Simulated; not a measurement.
## FSi as a free-standing sheet: computed properties

FSi:
```
CELL_PARAMETERS angstrom
      3.96664     0.00000     0.00000
     -1.98332     3.43521     0.00000
      0.00000     0.00000    34.00000
ATOMIC_POSITIONS crystal
  Si 0.33333 0.66667 0.48970
  Si 0.66667 0.33333 0.51030
  F  0.33333 0.66667 0.44181
  F  0.66667 0.33333 0.55819
```
Free-standing layer in the xy plane with vacuum along z and no interaction between images.

Method: the unnamed program at the PBE level (PAW). Lattice and atoms are relaxed at this level; other levels are named.

Structure:

```json
{
 "In-plane lattice": "a = 3.967 Å",
 "distance_between_the_outermost_nuclei": "3.96 Å"
}
```

Electronic structure:

```json
{
  "band_gap": "0.68 eV (direct)",
  "valence_band_maximum": "at Γ",
  "conduction_band_minimum": "at Γ",
  "Ionisation potential (Kohn–Sham)": "6.44 eV",
  "Electron affinity (Kohn–Sham)": "5.76 eV",
  "Electron effective mass, in the valley at Γ": "0.16 mₑ",
  "Hole effective mass, in the valley at Γ": "band 1: 0.68 mₑ; band 2: 0.10 mₑ"
}
```

Space group P-3m1 (capped honeycomb (chair)-type). The layer was typed in or built on a layer type; whether it exists free-standing was not checked. Symmetry was held in the PBE relaxation; its stability against distortions is not shown here.

Potentials: the earlier of the program's two PAW sets.
